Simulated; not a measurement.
According to the unnamed program at the r²SCAN level (PAW), MgRh in the CsCl type structure (Pm-3m) relaxes to a = 3.091 Å. Its formation energy from the elements is -45 kJ/mol-atom, with no fitted shifts.

Electronic character: metallic (no gap). Gap from r²SCAN with spin–orbit coupling: none (metallic).

The bulk modulus is 128 GPa. Bader charges are Rh -1.58, Mg +1.58 e.

The workflow started from an entry of the Crystallography Open Database (COD). Its standing as an ambient phase is unchecked. Symmetry was held in the r²SCAN relaxation; its stability against distortions is not shown here. No spin polarisation was allowed. The references are the lowest solids computed at this level, not always the standard phases. Spin–orbit coupling is left out wherever it is not named.

Potentials: the later of the program's two PAW sets.
